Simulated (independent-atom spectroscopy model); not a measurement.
Calculated thin-foil intensities (RBEB ionisation, xraylib yields and rates) for an ideal detector. Only a fixed set of main lines is modelled (Kα, Kβ; from Sc Lℓ, Lη, Lα, Lβ1-4,6,15, Lγ1-3; from Gd Mα and Mβ, which are rough), and Siegbahn partners within 80 eV are merged at their weighted mean. Lines under 0.5 % are left out. Conditions: 100 keV beam, spectrum up to 40 keV.

Q: Which composition gives this spectrum?

```csv
energy (keV),relative intensity
0.525,100.0
0.556,6.3
0.568,1.8
0.637,47.2
0.648,14.6
0.720,2.9
3.690,45.4
4.013,5.7
5.895,66.7
6.490,8.9
```

In this model the signal per atom, relative to the largest, is 0.551 for the peak at 0.525, 0.979 for the peak at 5.895, 1.00 for the peak at 3.690.

A. CaMn₅O₇
B. Ca₃Mn₂O₇
C. Ca₃MnO₄
D. Ca₂Mn₃O₈

A: D. Assignments: 0.525 O Kα1,2, 0.556 Mn Lℓ, 0.568 Mn Lη, 0.637 Mn Lα1,2, 0.648 Mn Lβ1, 0.720 Mn Lβ3,4, 3.690 Ca Kα1,2, 4.013 Ca Kβ1,3, 5.895 Mn Kα1,2, 6.490 Mn Kβ1,3. Intensity over signal per atom gives O 100.0/0.551 ≈ 180, Mn 66.7/0.979 ≈ 68, Ca 45.4/1.00 ≈ 45, in the ratio 8 : 3 : 2.
